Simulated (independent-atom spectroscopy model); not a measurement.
Model calculation of the specular X-ray reflectivity by Parratt recursion with Névot-Croce roughness and Henke factors; no beam divergence or background; θ is the grazing angle of incidence, not 2θ. Photon energy 6930.3 eV (λ = 1.7890 Å).

Question: A film of TiSi₂ lies on GaAs (density 5.32 g/cm³, roughness 0.15 nm). What thickness, density and surface roughness give this curve?

(θ (°), log₁₀ R): (0.100, -0.02), (0.150, -0.03), (0.200, -0.05), (0.250, -0.07), (0.300, -0.13), (0.350, -1.16), (0.400, -0.94), (0.450, -1.51), (0.500, -2.23), (0.550, -2.03), (0.600, -2.04), (0.650, -2.39), (0.700, -2.99), (0.750, -2.98), (0.800, -2.78), (0.850, -2.89), (0.900, -3.30), (0.950, -3.91), (1.000, -3.62), (1.050, -3.42), (1.100, -3.55), (1.150, -4.03), (1.200, -4.81), (1.250, -4.23), (1.300, -3.99), (1.350, -4.12), (1.400, -4.65), (1.450, -6.05), (1.500, -4.80), (1.550, -4.51), (1.600, -4.61), (1.650, -5.13), (1.700, -6.94), (1.750, -5.29), (1.800, -4.97), (1.850, -5.05), (1.900, -5.47), (1.950, -6.18), (2.000, -5.66), (2.050, -5.38)

Answer: The curve was made with thickness 19.9 nm, density 3.72 g/cm³ and roughness 0.85 nm. In a fit the fringe spacing fixes the thickness, the fringe contrast the density (the film is lighter than the substrate, whose critical angle can dominate), and the decay at high angle the roughness. Three successive clear minima on this grid, from 1.45° to 1.95°, give λ/(2Δsin θ) ≈ 21 nm without a refraction correction.
